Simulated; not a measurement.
CdI2:
Space group P6₃mc (No. 186); a = b = 4.330 Å, c = 15.617 Å, α = β = 90.00°, γ = 120.00°

```
atom  site  symmetry       x       y       z
----  ----  --------  ------  ------  ------
Cd      2b       3m.  0.6667  0.3333  0.0000
I       2a       3m.  0.0000  0.0000  0.1100
I       2b       3m.  0.6667  0.3333  0.3900
```

Relaxed with PBE.

Question: Which orbitals make up the states near the band edges at the PBE level (PAW)?

Answer: Top 1 eV of the valence band: I 5p 97 %. Bottom 1 eV of the conduction band: Cd 5s 52 %, I 5p 38 %, outside the projected shells 8 %. Projections are on Löwdin-orthogonalised atomic valence shells; empty p or d shells of many metals are not among them.

Question: Tabulate the density of states.

Answer: States/eV per cell of 6 atoms, in 0.25 eV bins, energy from the valence-band maximum.

```
E (eV)  total   I 5p  Cd 4d  Cd 5s
------  -----  -----  -----  -----
-7.85    0.00   0.00   0.00   0.00
-7.60    0.00   0.00   0.00   0.00
-7.35   63.85   0.89  62.67   0.02
-7.10   16.14   0.21  15.51   0.01
-6.85    0.00   0.00   0.00   0.00
-6.60    0.00   0.00   0.00   0.00
-6.35    0.00   0.00   0.00   0.00
-6.10    0.00   0.00   0.00   0.00
-5.85    0.00   0.00   0.00   0.00
-5.60    0.00   0.00   0.00   0.00
-5.35    0.00   0.00   0.00   0.00
-5.10    0.00   0.00   0.00   0.00
-4.85    0.00   0.00   0.00   0.00
-4.60    0.00   0.00   0.00   0.00
-4.35    0.00   0.00   0.00   0.00
-4.10    0.00   0.00   0.00   0.00
-3.85    0.00   0.00   0.00   0.00
-3.60    3.78   2.25   0.04   1.40
-3.35    7.28   4.27   0.05   2.67
-3.10    4.95   3.04   0.04   1.49
-2.85    0.00   0.00   0.00   0.00
-2.60    2.35   2.25   0.01   0.00
-2.35    5.95   5.69   0.04   0.00
-2.10    3.29   3.13   0.03   0.01
-1.85    4.06   3.85   0.03   0.02
-1.60    6.16   5.87   0.04   0.03
-1.35   10.97  10.51   0.05   0.04
-1.10    6.19   5.93   0.04   0.03
-0.85    4.81   4.63   0.03   0.02
-0.60   11.47  11.11   0.19   0.02
-0.35   16.25  15.80   0.32   0.01
-0.10    8.51   8.28   0.19   0.00
0.15     0.00   0.00   0.00   0.00
0.40     0.00   0.00   0.00   0.00
0.65     0.00   0.00   0.00   0.00
0.90     0.00   0.00   0.00   0.00
1.15     0.00   0.00   0.00   0.00
1.40     0.00   0.00   0.00   0.00
1.65     0.00   0.00   0.00   0.00
1.90     0.00   0.00   0.00   0.00
2.15     0.00   0.00   0.00   0.00
2.40     0.22   0.08   0.00   0.12
2.65     2.61   0.96   0.00   1.40
2.90     4.71   1.80   0.00   2.46
3.15     7.34   2.85   0.00   3.77
3.40     1.12   0.43   0.00   0.57
3.65     0.00   0.00   0.00   0.00
3.90     0.00   0.00   0.00   0.00
4.15     0.00   0.00   0.00   0.00
4.40     0.00   0.00   0.00   0.00
4.65     0.26   0.00   0.00   0.00
4.90     0.61   0.01   0.00   0.00
5.15     3.44   0.09   0.00   0.08
5.40     4.57   0.13   0.00   0.10
5.65     4.54   0.13   0.00   0.08
5.90     3.59   0.10   0.00   0.03
6.15     5.98   0.14   0.00   0.03
6.40     9.26   0.24   0.00   0.03
6.65     6.96   0.17   0.00   0.02
6.90     9.84   0.25   0.00   0.02
7.15     7.85   0.13   0.00   0.04
```

Space group P6_3mc. The first step of the workflow began from a Materials Project structure, measured or hypothetical; the Crystallography Open Database files this formula in space group No. 186, but the cells were not matched. Its standing as an ambient phase is unchecked. Symmetry was held in the PBE relaxation; whether a distortion lowers the energy is not shown. A crystal of weakly bound layers computed without a dispersion correction: the cell and the soft elastic constants depend strongly on that. Scalar-relativistic: spin–orbit coupling is off unless named, which matters more the heavier the elements.

Potentials: the later of the program's two PAW sets.
